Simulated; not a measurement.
AgI:
```xyz
4
Lattice="4.6503 0.0000 0.0000 -2.3251 4.0272 0.0000 0.0000 0.0000 7.5955" Properties=species:S:1:pos:R:3 pbc="T T T"
Ag     0.0000     2.6848     0.0181
Ag     2.3251     1.3424     3.8158
I      0.0000     2.6848     2.8674
I      2.3251     1.3424     6.6652
```

Tensor components refer to the Cartesian frame of this cell.

Task: Give the high-frequency dielectric tensor and the Born effective charge tensors of the independent atoms from DFPT, r²SCAN in a plane-wave PAW code.

Result: 
ε∞:
```
4.57  0.00  0.00
0.00  4.57  0.00
0.00  0.00  4.63
```
Z* of atom 1 (Ag), rows: field, columns: displacement, in e:
```
1.20  0.00  0.00
0.00  1.20  0.00
0.00  0.00  1.23
```
Z* of atom 3 (I), rows: field, columns: displacement, in e:
```
-1.20   0.00   0.00
 0.00  -1.20   0.00
 0.00   0.00  -1.23
```

Static charges for comparison (Bader): Ag1 +0.35, I3 -0.35 e. Born charges measure polarisation by displacement and can exceed these by far.

Space group P6_3mc (wurtzite). The cell was relaxed with r²SCAN under the symmetry of its start. No spin polarisation was allowed. Spin–orbit coupling is left out wherever it is not named.

Potentials: the earlier of the program's two PAW sets. The files were generated under PBE; for other functionals the program regenerates the frozen cores, and for LDA and PBEsol the local potential too.
